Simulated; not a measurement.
Mg:
```yaml
crystal:
  lattice:
    - [1.59145, 0.91882, 7.71222]
    - [-1.59145, 0.91882, 7.71222]
    - [0.00000, -1.83765, 7.71222]
  atoms:
    - { symbol: Mg, position: [0.00000, 0.00000, 0.00000] }
    - { symbol: Mg, position: [0.22204, 0.22204, 0.22204] }
    - { symbol: Mg, position: [0.77796, 0.77796, 0.77796] }
```

Relaxed with PBEsol. Special points in fractions of this cell's reciprocal vectors: Γ (0.000, 0.000, 0.000); T (0.500, 0.500, 0.500); H2 (0.824, 0.176, 0.500); H0 (0.500, -0.176, 0.176); L (0.500, 0.000, 0.000); S0 (0.338, -0.338, 0.000); S2 (0.662, 0.000, 0.338); F (0.500, 0.000, 0.500).

### Question
List the band energies nearest the Fermi level at these points for plane-wave PAW PBEsol.

### Answer
In eV from the Fermi level; about four levels below and three above (degenerate sets whole), none deeper than 8.9 eV; points with the same levels are listed once.

```tsv
k	below	above
Γ	-6.99 -4.49 -4.48	2.72 2.73 11.20 11.20
T	-6.37 -6.35 -1.67 -1.18	7.82 7.83 11.04 11.04
H2	-0.46 -0.40 -0.35 -0.35	0.91 1.79 2.72
L	-2.12 -2.08 -0.83 -0.09	0.98 1.29 5.72
S0	-0.51 -0.43 -0.42	0.04 0.59 2.07
F	-1.93 -1.86 -1.34 -0.78	1.90 2.33 4.34
```

Space group R-3m (9R (Sm type)). The workflow started from a Materials Project entry (that database holds measured and hypothetical structures alike); the Crystallography Open Database copy checked does not list it. It is not the phase usual at ambient conditions (space group No. 194). Symmetry was held in the PBEsol relaxation; of distortions, only those at the zone centre were tested.

Potentials: the later of the program's two PAW sets.
